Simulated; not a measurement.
YbAg3, relaxation

Run with:

```bash
dft run input.yaml --threads 2 --pin off --max-ram 4096MiB --backend cpu --events-out ev --progress --plain --runs-dir out
```

Input:

```yaml
crystal:
  lattice:
    - [6.02567505, 0.0, 0.0]
    - [0.0, 4.96563973, 0.0]
    - [0.0, 0.0, 5.11577746]
  atoms:
    - { symbol: Yb, position: [0.0, 0.0, 0.655] }
    - { symbol: Yb, position: [0.5, 0.5, 0.345] }
    - { symbol: Ag, position: [0.25, 0.0, 0.155] }
    - { symbol: Ag, position: [0.75, 0.0, 0.155] }
    - { symbol: Ag, position: [0.75, 0.5, 0.845] }
    - { symbol: Ag, position: [0.25, 0.5, 0.845] }
    - { symbol: Ag, position: [0.0, 0.5, 0.345] }
    - { symbol: Ag, position: [0.5, 0.0, 0.655] }
kpoints:
  mp_grid: { grid: [4, 5, 4], shift: [0, 0, 0] }
magnetization:
  spin_polarized: true
scf:
  occupations: { method: fermi_dirac }
  lower_state_search: "off"
hamiltonian:
  pseudopotentials: { kind: paw }
  xc: pbe
basis:
  ecutwfc: 420
  fft_grid_basis: typed
relax:
  max_steps: 60
output:
  forces: true
  stress: true
  eigenvalues: true
  bader: true
  populations: true
  elf: true
  write_potential: true
  volumetric_format: npy
  dos:
    e_range: [-12, 8]
    de: 0.05
    projected: { site_lists: { Ag: [Ag], Yb: [Yb] } }
  write_density: true
checkpoint:
  read: saved_state
```

Origin of the cell: a known structure type with other elements, at an estimated volume, so it need not be a known compound.

The smearing width isn't typed, so it takes its default of 0.1 eV.

The saved state is a converged single point of the same cell.

Output (shortened):

```
Warning: output.stress: scf.convergence.dr2_threshold = 1e-7 eV (the SCF's general default) is looser than the 8e-10 eV advised for a printed stress (1e-10 eV for each atom of the cell: 8). W […]
Yb: projections on atomic orbitals take those of the free atom [Kr 4d10] 4f14 5s2 5p6 5d0 6s2, of charge +0.00 (hamiltonian.pseudopotentials.projection_atoms); the dataset's partial waves lea […]
Pseudopotentials: kind: paw
Pseudopotential: Yb, paw, valence charge 24, recommended cutoff 420 eV (normal), Yb.paw
Pseudopotential: Ag, paw, valence charge 19, recommended cutoff 420 eV (normal), Ag.paw
Functional definition: PBE
  exchange = pbe_x(kappa = kappa, mu = beta*pi^2/3)
  correlation = pbe_c(beta = beta)
Crystal: 8 atoms, lattice volume = 153.071 Å³
Basis set: ecut = 420 eV, 2993 PW (Γ), exchange–correlation on 90×72×72 points (8 copies of the dense FFT grid, shifted against one another)
Bands: 98, of which v1, the nominal top of the filled ones, is band 81 counted from 1 (80 counted from 0)
[… 8 lines left out …]
Initial density: read from a saved state, or passed on in memory by an earlier SCF of this step, an earlier step, the calling program or the single point that the run made first
Functional: x = pbe(κ = 0.804, μ = 0.219515), c = pbe(β = 0.066725)
SCF iter   1: F=—  HF=-73134.956510 eV  Δρ=1.13e-3  dr2=5.45e-3  dr2_m=0.00e0  M=0.000 μB ∫|m|=0.000 μB
SCF iter   2: F=—  HF=-73134.958557 eV  Δρ=1.55e-3  dr2=1.09e-2  dr2_m=0.00e0  M=0.000 μB ∫|m|=0.000 μB  recentre
SCF iter   3: F=—  HF=-73134.957733 eV  Δρ=1.10e-3  dr2=6.53e-3  dr2_m=0.00e0  M=0.000 μB ∫|m|=0.000 μB
SCF iter   4: F=—  HF=-73134.958278 eV  Δρ=6.74e-4  dr2=1.94e-3  dr2_m=0.00e0  M=0.000 μB ∫|m|=0.000 μB
SCF iter   5: F=—  HF=-73134.959166 eV  Δρ=3.58e-4  dr2=7.72e-4  dr2_m=0.00e0  M=0.000 μB ∫|m|=0.000 μB
SCF iter   6: F=—  HF=-73134.959312 eV  Δρ=2.07e-4  dr2=1.46e-4  dr2_m=0.00e0  M=0.000 μB ∫|m|=0.000 μB
SCF iter   7: F=—  HF=-73134.959343 eV  Δρ=9.63e-5  dr2=2.55e-5  dr2_m=0.00e0  M=0.000 μB ∫|m|=0.000 μB
SCF iter   8: F=—  HF=-73134.959379 eV  Δρ=1.70e-4  dr2=1.68e-4  dr2_m=0.00e0  M=0.000 μB ∫|m|=0.000 μB
SCF iter   9: F=—  HF=-73134.959369 eV  Δρ=1.16e-5  dr2=8.05e-7  dr2_m=0.00e0  M=0.000 μB ∫|m|=0.000 μB
SCF iter  10: F=—  HF=-73134.959370 eV  Δρ=2.33e-5  dr2=2.92e-6  dr2_m=0.00e0  M=0.000 μB ∫|m|=0.000 μB
SCF iter  11: F=-73134.959370 eV  HF=-73134.959370 eV  Δρ=5.20e-6  dr2=9.74e-8  dr2_m=0.00e0  M=0.000 μB ∫|m|=0.000 μB
relax step   1: F+E_penalty+E_count = -73134.959370 eV  Δ(F+E_penalty+E_count) = +0.000e0 eV  max|allowed force component| = 5.579e-1 eV/Å  Δτ_max = 0.0000 Å  (11 SCF iters, accepted)
relax step   2: F+E_penalty+E_count = -73135.039959 eV  Δ(F+E_penalty+E_count) = -8.059e-2 eV  max|allowed force component| = 2.215e-1 eV/Å  Δτ_max = 0.1978 Å  (12 SCF iters, dr2 threshold 1.95e-5 eV, accepted)
relax step   3: F+E_penalty+E_count = -73135.053823 eV  Δ(F+E_penalty+E_count) = -1.386e-2 eV  max|allowed force component| = 3.528e-2 eV/Å  Δτ_max = 0.0475 Å  (10 SCF iters, dr2 threshold 3.07e-6 eV, accepted)
relax step   4: F+E_penalty+E_count = -73135.053982 eV  Δ(F+E_penalty+E_count) = -1.593e-4 eV  max|allowed force component| = 1.066e-2 eV/Å  Δτ_max = 0.0054 Å  (8 SCF iters, accepted)
relax step   5: F+E_penalty+E_count = -73135.054003 eV  Δ(F+E_penalty+E_count) = -2.118e-5 eV  max|allowed force component| = 1.568e-4 eV/Å  Δτ_max = 0.0010 Å  (6 SCF iters, accepted)
SCF 5 converged in 6 iterations: F = -73135.054003 eV  dr2 = 3.66e-8
SCF converged after 6 iterations
Magnetization: 0.0000 μB (81.0000 up, 81.0000 down)
Absolute magnetization: 0.0000 μB (∫|ρ↑−ρ↓|)
Spin contamination: 0.0000 ħ² per cell (⟨S²⟩ above its minimum at these occupations)
Per-site moments (μB) at R_I (Å): [(0.0, 1.219411), (0.0, 1.219411), (0.0, 1.180267), (0.0, 1.180267), (0.0, 1.180267), (0.0, 1.180267), (0.0, 1.180267), (0.0, 1.180267)]
Free energy (F): -73135.054003 eV
Harris-Foulkes:  -73135.054003 eV  (|F-HF|=2.72e-8)
Internal energy: -73134.766820 eV  (E = F + TS)
E sigma→0 (E₀):  -73134.910411 eV
Entropy (-TS):   -0.287183 eV (-35.898 meV/atom)
Fermi energy:    16.944003 eV
--- Per-component energies (eV) ---
  E_band       = -1198.013333
  E_kinetic    = 3889.721904
  E_local      = -24153.355751  (includes V_loc(G=0)·N_el)
  E_nonlocal   = 1554.979592
  E_hartree    = 10777.253539
  E_xc         = -1446.040386
  E_vxc        = -1829.693835  (∫ρ·V_xc dr)
  E_paw        = -38105.595849  (= ΣΔE_a)
  E_vpaw       = -2214.154111  (= ΣTr[D̂ρ^β])
  E_aug_tail   = 0.001855  (compensation charges beyond the density's cutoff)
  E_ewald      = -25651.731723
  E_smearing   = -0.287183  (= −TS)
  Σ components = -73135.054003   (vs F -73135.054003, Δ=0.00e0)
--- Forces (eV/Å), atoms counted from 1 ---
  atom   1  Yb     0.000000     0.000000    -0.000087
  atom   2  Yb     0.000000     0.000000     0.000087
  atom   3  Ag     0.000005     0.000000     0.000157
  atom   4  Ag    -0.000005     0.000000     0.000157
  atom   5  Ag     0.000005     0.000000    -0.000157
  atom   6  Ag    -0.000005     0.000000    -0.000157
  atom   7  Ag     0.000000     0.000000    -0.000067
  atom   8  Ag     0.000000     0.000000     0.000067
  max |Σ_I F_I| component: 0.00e0 eV/Å
--- Stress (GPa, compression-positive) ---
        6.656849       0.000000       0.000000
        0.000000       5.420475       0.000000
        0.000000       0.000000       8.019504
  P = ⅓ Tr σ = 6.6989 GPa (66.989 kbar)
--- Relaxed structure (5 steps of the walk, 5 accepted, 0 SCFs on fresh bases) ---
  F+E_penalty+E_count = -73135.054003 eV   max|allowed force component| = 1.568e-4 eV/Å
  atoms:
    - { symbol: Yb, position: [2.114e-19, 0.0, 0.657101] }
    - { symbol: Yb, position: [0.5, 0.500000, 0.342899] }
    - { symbol: Ag, position: [0.254681, 0.0, 0.163217] }
    - { symbol: Ag, position: [0.745319, 0.0, 0.163217] }
    - { symbol: Ag, position: [0.754681, 0.500000, 0.836783] }
    - { symbol: Ag, position: [0.245319, 0.500000, 0.836783] }
    - { symbol: Ag, position: [2.114e-19, 0.500000, 0.315660] }
    - { symbol: Ag, position: [0.5, 0.0, 0.684340] }
--- Löwdin populations: 8 sites ---
  site symbol       q [e]    m [muB]
     0     Yb     24.8266     0.0000
     1     Yb     24.8266     0.0000
     2     Ag     18.6218     0.0000
     3     Ag     18.6218     0.0000
     4     Ag     18.6218     0.0000
     5     Ag     18.6218     0.0000
     6     Ag     18.5990     0.0000
     7     Ag     18.5990     0.0000
  spilling = 0.004084 (of n_electrons = 162.000000)
--- Bader charges: 8 sites ---
  site symbol  charge [e]  shift [e]    m [muB]
     0     Yb      1.3553     0.0000     0.0000
     1     Yb      1.3553     0.0000     0.0000
     2     Ag     -0.4537     0.0000     0.0000
     3     Ag     -0.4537     0.0000     0.0000
     4     Ag     -0.4537     0.0000     0.0000
     5     Ag     -0.4537     0.0000     0.0000
     6     Ag     -0.4479     0.0000     0.0000
     7     Ag     -0.4479     0.0000     0.0000
  estimated error of the sums over rays = 4.6e-4 e
```

The starting structure.

Space group Pmmn (No. 59); the run's cell has a = 6.026 Å, b = 4.966 Å, c = 5.116 Å, α = 90.00°, β = 90.00°, γ = 90.00°. Shortest distances: Ag–Yb 2.95 Å, Ag–Ag 2.95 Å.

The relaxed structure.

Space group Pmmn (No. 59); the run's cell has a = 6.026 Å, b = 4.966 Å, c = 5.116 Å, α = 90.00°, β = 90.00°, γ = 90.00°. Shortest distances: Ag–Ag 2.86 Å, Ag–Yb 2.96 Å.

```yaml
Free_energy_lowered_by: 11.8 meV/atom
Final_pressure: 6.70 GPa
Relaxation_steps_listed: 5
Gap_on_the_mesh: none (metal)
```

Caveats: f shells without a U or exact exchange are poorly placed; no spin-orbit coupling, though heavy elements are present; spin is on but no moment was typed; the SCF threshold is looser than advised for a stress; the k mesh is coarse if the cell is a metal; the relaxation held the start's symmetry, so the end may be a saddle point.

The run took 98 s on 2 threads of Intel(R) Xeon(R) 6975P-C (Granite Rapids), with other jobs on the host, peak memory 0.94 GiB, from a saved density.
